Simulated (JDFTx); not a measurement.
An input for a modified build of JDFTx (MgO(100), CANDLE, water, 2 M NaCl; bohr, hartree) and the course of its log:

```
lattice \
  5.6041828312 0.0000000000 0.0000000000 \
  0.0000000000 5.6041828312 0.0000000000 \
  0.0000000000 0.0000000000 50.0777423026
coords-type Lattice
ion Mg 0.5000000000 0.5000000000 -0.2008356536 0
ion Mg 0.0000000000 0.0000000000 -0.1208375817 0
ion Mg 0.5000000000 0.5000000000 -0.0395660380 0
ion Mg 0.0000000000 0.0000000000 0.0395660380 0
ion Mg 0.5000000000 0.5000000000 0.1208375817 0
ion Mg 0.0000000000 0.0000000000 0.2008356536 0
ion O 0.0000000000 0.0000000000 -0.2027341617 0
ion O 0.5000000000 0.5000000000 -0.1205556422 0
ion O 0.0000000000 0.0000000000 -0.0395660380 0
ion O 0.5000000000 0.5000000000 0.0395660380 0
ion O 0.0000000000 0.0000000000 0.1205556422 0
ion O 0.5000000000 0.5000000000 0.2027341617 0
ion-species pseudo/mg_pbe_v1.4.upf
ion-species pseudo/o_pbe_v1.2.upf
elec-cutoff 20 100
elec-ex-corr gga-PBE
coulomb-interaction Slab 001
coulomb-truncation-embed 0 0 0
kpoint-folding 6 6 1
elec-smearing Fermi 0.003
elec-n-bands 56
target-mu -0.012495
electronic-scf nIterations 100 energyDiffThreshold 1e-07
fluid LinearPCM
pcm-variant CANDLE
fluid-solvent H2O
fluid-cation Na+ 2
fluid-anion Cl- 2
fluid-minimize nIterations 400 knormThreshold 1e-11
wavefunction read f0.wfns
elec-initial-eigenvals f0.eigenvals
elec-initial-fillings read f0.fillings
fluid-initial-state f0.fluidState
dump-name f0_u0.$VAR
dump End State Ecomponents EigStats BandEigs Forces ElecDensity IonicPositions Fillings Kpoints Dtot FluidDebug BoundCharge FluidDensity
```

```
[one cycle in 5 is shown, and the last three; fluid-solver lines are left out]
	FillingsUpdate:  mu: -0.012495000  nElectrons: 96.116242
SCF: Cycle:  0   G: -471.999788374425918   dG: -2.167e-03   |Residual|: 5.815e-03   |deigs|: 3.303e-09
	FillingsUpdate:  mu: -0.012495000  nElectrons: 96.163321
SCF: Cycle:  5   G: -471.998727295929996   dG: +1.850e-04   |Residual|: 8.144e-03   |deigs|: 2.501e-04
	FillingsUpdate:  mu: -0.012495000  nElectrons: 96.072391
SCF: Cycle: 10   G: -471.997524669076029   dG: +1.724e-03   |Residual|: 8.410e-03   |deigs|: 2.552e-03
	FillingsUpdate:  mu: -0.012495000  nElectrons: 96.065063
SCF: Cycle: 15   G: -471.998007709660726   dG: +1.158e-04   |Residual|: 6.203e-03   |deigs|: 1.934e-03
	FillingsUpdate:  mu: -0.012495000  nElectrons: 96.091471
SCF: Cycle: 20   G: -471.999415270581892   dG: +7.303e-04   |Residual|: 5.767e-03   |deigs|: 3.346e-03
	FillingsUpdate:  mu: -0.012495000  nElectrons: 96.133515
SCF: Cycle: 25   G: -471.999131867438280   dG: -2.075e-03   |Residual|: 7.692e-03   |deigs|: 4.783e-03
	FillingsUpdate:  mu: -0.012495000  nElectrons: 96.023151
SCF: Cycle: 30   G: -471.996569743303553   dG: +1.329e-03   |Residual|: 9.938e-03   |deigs|: 9.217e-03
	FillingsUpdate:  mu: -0.012495000  nElectrons: 96.143106
SCF: Cycle: 35   G: -471.997239190492905   dG: +1.998e-03   |Residual|: 1.095e-02   |deigs|: 4.832e-03
	FillingsUpdate:  mu: -0.012495000  nElectrons: 96.004007
SCF: Cycle: 40   G: -471.994592239548638   dG: +1.136e-03   |Residual|: 1.408e-02   |deigs|: 1.323e-03
	FillingsUpdate:  mu: -0.012495000  nElectrons: 96.043684
SCF: Cycle: 45   G: -471.998197952046894   dG: +3.556e-04   |Residual|: 4.472e-03   |deigs|: 1.473e-03
	FillingsUpdate:  mu: -0.012495000  nElectrons: 97.381144
SCF: Cycle: 50   G: -472.010081581352722   dG: -2.906e-03   |Residual|: 7.220e-02   |deigs|: 3.131e-03
	FillingsUpdate:  mu: -0.012495000  nElectrons: 96.086207
SCF: Cycle: 55   G: -471.998747603876438   dG: +1.841e-04   |Residual|: 4.792e-03   |deigs|: 5.205e-04
	FillingsUpdate:  mu: -0.012495000  nElectrons: 96.053520
SCF: Cycle: 60   G: -471.998373792137784   dG: -5.698e-04   |Residual|: 5.600e-03   |deigs|: 1.501e-03
	FillingsUpdate:  mu: -0.012495000  nElectrons: 97.094962
SCF: Cycle: 65   G: -472.014643289633511   dG: -1.666e-02   |Residual|: 5.704e-02   |deigs|: 4.115e-02
	FillingsUpdate:  mu: -0.012495000  nElectrons: 97.084576
SCF: Cycle: 70   G: -472.013687697444880   dG: -3.132e-03   |Residual|: 5.453e-02   |deigs|: 1.750e-03
	FillingsUpdate:  mu: -0.012495000  nElectrons: 96.425749
SCF: Cycle: 75   G: -472.002812180325066   dG: -4.282e-03   |Residual|: 2.008e-02   |deigs|: 2.773e-02
	FillingsUpdate:  mu: -0.012495000  nElectrons: 96.070540
SCF: Cycle: 80   G: -471.996973571042986   dG: +5.163e-04   |Residual|: 9.019e-03   |deigs|: 8.056e-04
	FillingsUpdate:  mu: -0.012495000  nElectrons: 96.156995
SCF: Cycle: 85   G: -471.997421238287586   dG: -4.067e-05   |Residual|: 1.169e-02   |deigs|: 3.310e-03
	FillingsUpdate:  mu: -0.012495000  nElectrons: 96.073693
SCF: Cycle: 90   G: -471.997068506266714   dG: -2.170e-04   |Residual|: 9.084e-03   |deigs|: 4.964e-04
	FillingsUpdate:  mu: -0.012495000  nElectrons: 96.064875
SCF: Cycle: 95   G: -471.998189708483778   dG: +5.118e-04   |Residual|: 6.739e-03   |deigs|: 7.624e-04
	FillingsUpdate:  mu: -0.012495000  nElectrons: 96.067777
SCF: Cycle: 97   G: -471.998378738138115   dG: -4.222e-05   |Residual|: 6.939e-03   |deigs|: 1.042e-03
	FillingsUpdate:  mu: -0.012495000  nElectrons: 96.163290
SCF: Cycle: 98   G: -472.001675249278208   dG: -3.297e-03   |Residual|: 1.129e-02   |deigs|: 1.051e-02
	FillingsUpdate:  mu: -0.012495000  nElectrons: 96.064638
SCF: Cycle: 99   G: -471.997713933097600   dG: +3.961e-03   |Residual|: 8.851e-03   |deigs|: 7.512e-03
SCF: None of the convergence criteria satisfied after 100 iterations.
IonicMinimize: Iter:   0  G: -471.997713933097600  |grad|_K:  0.000e+00
IonicMinimize: Converged (|grad|_K<1.000000e-04).
```

This run gave no converged result. The electronic loop ended without meeting its threshold, so the last energy, electron count and forces aren't results.
